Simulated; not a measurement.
A run. Input:

Input:
```yaml
crystal:
  lattice:
    - [0.0, 4.0611788878, 4.2219370259]
    - [2.3616692471, 0.0, 4.2219370259]
    - [2.3616692471, 4.0611788878, 0.0]
  atoms:
    - { symbol: Ti, position: [0.5, 0.5, 0.5] }
    - { symbol: Ti, position: [0.75, 0.75, 0.75] }
    - { symbol: Si, position: [0.8360881591, 0.1639118409, 0.8360881591] }
    - { symbol: Si, position: [0.1639118409, 0.8360881591, 0.1639118409] }
    - { symbol: Si, position: [0.4139118409, 0.0860881591, 0.4139118409] }
    - { symbol: Si, position: [0.0860881591, 0.4139118409, 0.0860881591] }
kpoints:
  mp_grid: { grid: [11, 11, 11] }
  band_path:
    path:
      - [[0.0, 0.0, 0.0], [0.5, 0.0, 0.5], [1.0, 0.5, 0.5], [0.5, 0.5, 0.0], [0.0, 0.0, 0.0], [0.0, 0.4127689087, 0.4127689087]]  # Γ-Y-T-Z-Γ-Σ_0
      - [[1.0, 0.5872310913, 0.5872310913], [1.0, 0.5, 0.5]]  # U_0-T
      - [[0.5, 0.0, 0.5], [0.5, 0.2436843636, 0.7436843636]]  # Y-C_0
      - [[0.5, 0.7563156364, 0.2563156364], [0.5, 0.5, 0.0]]  # A_0-Z
      - [[0.0, 0.0, 0.0], [0.5, 0.5, 0.5]]  # Γ-L
    npoints: 12
basis: { xc_grid: 2 }
hamiltonian:
  xc: lda
  pseudopotentials: { paw: { folder: ./paw }, kind: paw }
scf:
  n_extra_bands: 12
  convergence: { dr2_threshold: 0.0000000001 }
  occupations: { method: gaussian, width: 0.05 }
checkpoint: { write: metal.run }
output:
  forces: true
  stress: true
  eigenvalues: true
  cutoff_correction: 700 eV
  dos:
    e_range: [-15.0, 12.0]
    de: 0.05
    nscf_kmesh: { grid: [17, 17, 17] }
    projected: { site_lists: { cell: [Si, Ti] } }
```

Output (shortened):

```
Pseudopotential: Ti, paw, valence charge 12
Pseudopotential: Si, paw, valence charge 4
Functional definition: SPW92
Crystal: 6 atoms, lattice volume = 80.987 Å³
Basis set: ecut = 420 eV, 1573 PW (Γ), exchange–correlation on 80×72×64 points (8 copies of the dense FFT grid, shifted against one another)
Bands: 32, of which v1, the nominal top of the filled ones, is band 20 counted from 1 (19 counted from 0)
Symmetry: 8 space group operations
Space group: Fddd (ITA 70), of the structure as read, at distance tolerance 4.3e-5 Å
k-points: 216 of 1331
SCF iter   1: F=—  HF=-7339.921251 eV  |F-HF|=—  |Δ(HF+E_count)|=         —  Δρ=3.78e-2  dr2=2.20e0  ethr=3.10e-3  ⟨swp⟩=6.0  Hψ=32286  notcnv=0  defer=95
preconditioner: auto → Kerker (q_TF=auto, 2.426 Å⁻¹)
SCF iter   2: F=—  HF=-7339.502802 eV  |F-HF|=—  |Δ(HF+E_count)|=   4.18e-1  Δρ=2.35e-2  dr2=8.55e-1  ethr=3.10e-3  ⟨swp⟩=1.9  Hψ=9134  notcnv=0  defer=486
SCF iter   3: F=—  HF=-7339.236733 eV  |F-HF|=—  |Δ(HF+E_count)|=   2.66e-1  Δρ=1.64e-3  dr2=1.47e-3  ethr=2.14e-3  ⟨swp⟩=2.1  Hψ=9903  notcnv=0  defer=921
SCF iter   4: F=—  HF=-7339.236354 eV  |F-HF|=—  |Δ(HF+E_count)|=   3.79e-4  Δρ=3.55e-4  dr2=8.39e-5  ethr=3.69e-6  ⟨swp⟩=2.6  Hψ=12147  notcnv=0  defer=1010
SCF iter   5: F=—  HF=-7339.236342 eV  |F-HF|=—  |Δ(HF+E_count)|=   1.24e-5  Δρ=5.73e-5  dr2=2.29e-6  ethr=2.10e-7  ⟨swp⟩=2.5  Hψ=7783  notcnv=0  defer=1010
SCF iter   6: F=—  HF=-7339.236341 eV  |F-HF|=—  |Δ(HF+E_count)|=   5.80e-7  Δρ=1.06e-5  dr2=8.15e-8  ethr=5.73e-9  ⟨swp⟩=2.5  Hψ=9567  notcnv=0  defer=1010
SCF iter   7: F=—  HF=-7339.236341 eV  |F-HF|=—  |Δ(HF+E_count)|=   2.88e-8  Δρ=2.39e-6  dr2=4.81e-9  ethr=2.04e-10  ⟨swp⟩=2.5  Hψ=9561  notcnv=0  defer=1010
SCF iter   8: F=-7339.236341 eV  HF=-7339.236341 eV  |F-HF|=4.91e-11  |Δ(HF+E_count)|=   1.48e-9  Δρ=3.36e-7  dr2=6.83e-11  ethr=1.00e-12  ⟨swp⟩=8.9  Hψ=36236  notcnv=0
SCF 1 converged in 8 iterations: F = -7339.236341 eV  dr2 = 6.83e-11
NSCF: frozen V_eff on 113 k-points
NSCF: frozen V_eff on 729 k-points
SCF converged after 8 iterations
Free energy (F): -7339.236341 eV
Harris-Foulkes:  -7339.236341 eV  (|F-HF|=4.91e-11)
Internal energy: -7339.233199 eV  (E = F + TS)
E sigma→0 (E₀):  -7339.234770 eV
Entropy (-TS):   -0.003142 eV (-0.524 meV/atom)
Estimated correction to a cutoff of 700 eV: -0.006307 eV
Fermi energy:    12.838349 eV
--- Per-component energies (eV) ---
  E_band       = -198.787114
  E_kinetic    = 740.727234
  E_local      = -2109.931467  (includes V_loc(G=0)·N_el)
  E_nonlocal   = 225.047997
  E_hartree    = 899.096095
  E_xc         = -463.835889
  E_vxc        = -494.764532  (∫ρ·V_xc dr)
  E_paw        = -3927.833986  (= ΣΔE_a)
  E_vpaw       = -358.058898  (= ΣTr[D̂ρ^β])
  E_aug_tail   = -0.000016  (compensation charges beyond the density's cutoff)
  E_ewald      = -2703.492391
  E_core_change = 0.989225  (= ΣΔE_core)
  E_smearing   = -0.003142  (= −TS)
  E_closure    =  0.000000  (closes the sum)
  Σ components = -7339.236341   (vs F -7339.236341, Δ=0.00e0)
  [band-id]    e_kinetic+e_local+e_nonlocal+2·e_hartree+e_vxc+e_vpaw+e_augmentation_tail = -198.787492   (vs E_band -198.787114, Δ=-3.78e-4)
--- Forces (eV/Å), atoms counted from 1 ---
  atom   1  Ti     0.00000000     0.00000000     0.00000000
  atom   2  Ti     0.00000000     0.00000000     0.00000000
  atom   3  Si     0.00000000    -0.00000308     0.00000000
  atom   4  Si     0.00000000     0.00000308     0.00000000
  atom   5  Si     0.00000000     0.00000308     0.00000000
  atom   6  Si     0.00000000    -0.00000308     0.00000000
  max |Σ_I F_I| component: 0.00e0 eV/Å
--- Stress (GPa, compression-positive) ---
       -0.004167       0.000000       0.000000
        0.000000      -0.002542       0.000000
        0.000000       0.000000      -0.003303
  P = ⅓ Tr σ = -0.0033 GPa (-0.033 kbar)
--- Band table (eV; the first three rows and the last of 216) ---
  k-point 0: bands = ["-42.6980", "-42.6624", "-19.4286", "-19.4036", "-19.3212", "-19.3041", "-19.2788", "-19.2710", "0.1055", "6.0257", "7.1696", "7.3682", "7.7654", "8.9995", "9.1313", "10.3173", "10.5289", "10.8724", "11.1295", "11.4999", "11.8754", …
  k-point 1: bands = ["-42.6975", "-42.6629", "-19.4280", "-19.4035", "-19.3236", "-19.3041", "-19.2786", "-19.2710", "0.1956", "5.9133", "6.6913", "7.2957", "8.0547", "9.0693", "9.2595", "10.2907", "10.4760", "10.8157", "11.4321", "11.5150", "11.8586", …
  k-point 2: bands = ["-42.6959", "-42.6644", "-19.4274", "-19.4023", "-19.3305", "-19.3038", "-19.2787", "-19.2703", "0.4612", "5.6324", "5.9213", "7.2319", "8.1206", "9.0059", "9.7473", "9.9619", "10.8512", "10.9634", "11.6319", "11.6938", "12.0272", …
  k-point 215: bands = ["-42.6804", "-42.6797", "-19.3866", "-19.3789", "-19.3591", "-19.3503", "-19.2739", "-19.2723", "2.1248", "2.1372", "6.8336", "7.5276", "8.1344", "9.0246", "9.7654", "10.0323", "11.2585", "11.3489", "11.8020", "11.8240", "13.6737", …
```

Cost: around 2.7 core-minutes (rough) on shared cores.

The LDA relaxation kept the symmetry of its start. The run is not spin-polarised.

Potentials: the earlier of the program's two PAW sets. The files were generated under PBE; for other functionals the program regenerates the frozen cores, and for LDA and PBEsol the local potential too.

The program is a plane-wave DFT code.
